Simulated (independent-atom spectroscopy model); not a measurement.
Cr₂HgSe₃S: calculated X-ray and electron spectroscopy data

Density 6.082 g/cm³ (from a DFT-relaxed cell); formula mass 574 g/mol; mass fractions Cr 18.1 %, Hg 35.0 %, Se 41.3 %, S 5.6 %.

**Photoelectron survey.** Peak areas are calculated for a homogeneous solid (computed cross sections, dipole angular factors, TPP-2M paths, tabulated binding energies of the elements, no chemical shifts). The TPP-2M gap parameter is set to 0, which shortens the paths if the solid is an insulator. Listed are full shells bound by more than 14 eV, with kinetic energy above 150 eV and area above 1 % of the strongest (a doublet is listed only if both partners pass the cuts on binding and kinetic energy, and then whole if its stronger partner passes 1 %); Auger lines and the 2s levels of N, O and F are left out, and shallow levels are bands in real solids.

Conditions: photon energy 1253.6 eV, 60° between source and analyser.

Peaks as binding energy (eV) (assignment, relative intensity): 42.2 (Cr 3p, 22.3), 54.6 (Se 3d5/2, 42.2), 55.5 (Se 3d3/2, 29.0), 64.5 (Hg 5p3/2, 9.2), 74.1 (Cr 3s, 10.3), 83.1 (Hg 5p1/2, 3.6), 99.9 (Hg 4f7/2, 100.0), 104.0 (Hg 4f5/2, 78.1), 127.0 (Hg 5s, 3.8), 160.7 (Se 3p3/2, 74.3), 162.5 (S 2p3/2, 10.4), 163.6 (S 2p1/2, 5.3), 166.5 (Se 3p1/2, 38.1), 229.6 (Se 3s, 32.4), 230.9 (S 2s, 11.5), 358.8 (Hg 4d5/2, 76.7), 378.2 (Hg 4d3/2, 50.3), 574.1 (Cr 2p3/2, 97.4), 576.6 (Hg 4p3/2, 30.3), 583.8 (Cr 2p1/2, 49.7), 680.2 (Hg 4p1/2, 8.7), 696.0 (Cr 2s, 38.5), 802.2 (Hg 4s, 7.5).

**Photon attenuation.** Mixture-rule values, computed from tabulated elemental coefficients (Elam et al. 2002): photoabsorption, coherent and incoherent scattering.

```
hν (keV)  μ/ρ (cm²/g)  half-value layer (mm)  photo (%)  coherent (%)  incoherent (%)
      10        88.89                 0.0128       96.9           3.0             0.1
      20        52.38                 0.0218       97.5           2.3             0.2
      40        8.233                  0.138       93.1           5.5             1.4
      50        4.534                  0.251       90.4           7.0             2.6
   59.54        2.859                  0.399       87.5           8.4             4.1
      80        1.344                  0.848       80.3          11.0             8.7
     123        1.310                  0.870       86.1           5.4             8.5
     254       0.2738                   4.16       58.8           6.9            34.3
     356       0.1608                   7.09       41.6           6.2            52.2
     503       0.1073                   10.6       26.5           4.8            68.7
```
